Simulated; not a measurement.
Mo2N:
```cif
data_Mo8N4
_chemical_formula_sum 'Mo8 N4'
_space_group_name_H-M_alt 'I41/amd :1'
_space_group_IT_number 141
_space_group_name_Hall 'I 4bw 2bw -1bw'
_cell_length_a 4.25399
_cell_length_b 4.25399
_cell_length_c 7.92859
_cell_angle_alpha 90.000
_cell_angle_beta 90.000
_cell_angle_gamma 90.000
loop_
_atom_site_label
_atom_site_type_symbol
_atom_site_symmetry_multiplicity
_atom_site_Wyckoff_symbol
_atom_site_fract_x
_atom_site_fract_y
_atom_site_fract_z
_atom_site_occupancy
Mo1 Mo 8 e 0.00000 0.00000 0.23648 1
N1 N 4 b 0.00000 0.00000 0.50000 1
```
(The calculation used a cell of 6 atoms; values per cell refer to that cell.)

Relaxed with r²SCAN.

Problem. Which orbitals make up the states near the Fermi level at the r²SCAN level (PAW)?

Solution. Within 0.5 eV of the Fermi level: Mo 4d 89 %, N 2p 7 %. Projections are on Löwdin-orthogonalised atomic valence shells; empty p or d shells of many metals are not among them.

Problem. Tabulate the density of states.

Solution. States/eV per cell of 6 atoms, in 0.25 eV bins, energy from the Fermi level.

| E (eV) | total | Mo 4d | N 2p | Mo 5s |
|---|---|---|---|---|
| -7.85 | 3.30 | 1.12 | 1.83 | 0.21 |
| -7.60 | 3.58 | 1.23 | 2.01 | 0.20 |
| -7.35 | 5.91 | 2.14 | 3.33 | 0.24 |
| -7.10 | 4.86 | 1.80 | 2.73 | 0.18 |
| -6.85 | 4.65 | 1.74 | 2.65 | 0.11 |
| -6.60 | 4.71 | 1.69 | 2.74 | 0.11 |
| -6.35 | 3.17 | 1.06 | 1.89 | 0.09 |
| -6.10 | 2.25 | 0.76 | 1.34 | 0.06 |
| -5.85 | 2.06 | 0.79 | 1.15 | 0.03 |
| -5.60 | 1.79 | 0.75 | 0.95 | 0.02 |
| -5.35 | 0.76 | 0.45 | 0.22 | 0.07 |
| -5.10 | 0.63 | 0.44 | 0.08 | 0.09 |
| -4.85 | 1.22 | 0.86 | 0.14 | 0.18 |
| -4.60 | 2.42 | 1.79 | 0.27 | 0.28 |
| -4.35 | 3.54 | 2.66 | 0.36 | 0.40 |
| -4.10 | 4.24 | 3.26 | 0.32 | 0.52 |
| -3.85 | 4.51 | 3.69 | 0.26 | 0.43 |
| -3.60 | 4.50 | 3.76 | 0.26 | 0.34 |
| -3.35 | 3.40 | 2.93 | 0.24 | 0.15 |
| -3.10 | 4.76 | 4.19 | 0.33 | 0.14 |
| -2.85 | 5.43 | 4.67 | 0.36 | 0.27 |
| -2.60 | 3.52 | 2.95 | 0.24 | 0.22 |
| -2.35 | 4.68 | 3.82 | 0.35 | 0.35 |
| -2.10 | 6.08 | 5.00 | 0.58 | 0.30 |
| -1.85 | 4.23 | 3.52 | 0.25 | 0.29 |
| -1.60 | 3.37 | 2.88 | 0.17 | 0.19 |
| -1.35 | 2.29 | 2.02 | 0.11 | 0.08 |
| -1.10 | 2.63 | 2.39 | 0.14 | 0.05 |
| -0.85 | 1.82 | 1.65 | 0.11 | 0.03 |
| -0.60 | 2.26 | 2.02 | 0.15 | 0.04 |
| -0.35 | 3.34 | 2.96 | 0.26 | 0.05 |
| -0.10 | 3.30 | 2.94 | 0.24 | 0.04 |
| 0.15 | 4.66 | 4.13 | 0.33 | 0.06 |
| 0.40 | 4.39 | 3.91 | 0.30 | 0.06 |
| 0.65 | 3.92 | 3.54 | 0.23 | 0.05 |
| 0.90 | 4.74 | 4.28 | 0.28 | 0.07 |
| 1.15 | 5.66 | 5.07 | 0.35 | 0.09 |
| 1.40 | 6.32 | 5.64 | 0.42 | 0.09 |
| 1.65 | 6.15 | 5.49 | 0.37 | 0.13 |
| 1.90 | 5.43 | 4.80 | 0.39 | 0.11 |
| 2.15 | 5.63 | 4.96 | 0.42 | 0.10 |
| 2.40 | 5.45 | 4.83 | 0.39 | 0.07 |
| 2.65 | 4.58 | 3.83 | 0.43 | 0.10 |
| 2.90 | 3.96 | 3.22 | 0.45 | 0.10 |
| 3.15 | 5.04 | 3.90 | 0.80 | 0.14 |
| 3.40 | 2.79 | 1.97 | 0.49 | 0.13 |
| 3.65 | 3.33 | 2.28 | 0.61 | 0.13 |
| 3.90 | 4.05 | 2.65 | 0.75 | 0.17 |
| 4.15 | 2.18 | 1.35 | 0.40 | 0.08 |
| 4.40 | 2.06 | 1.21 | 0.42 | 0.11 |

Space group I4_1/amd (anti-anatase). The first step of the workflow began from a Materials Project structure, measured or hypothetical; the Crystallography Open Database files this formula in space group No. 141, but the cells were not matched. Whether it is the stable phase at ambient conditions was not checked. The r²SCAN relaxation kept the symmetry of its start; its stability against distortions is not shown here. The run is not spin-polarised. Scalar-relativistic: spin–orbit coupling is off unless named, which matters more the heavier the elements.

Potentials: the earlier of the program's two PAW sets.
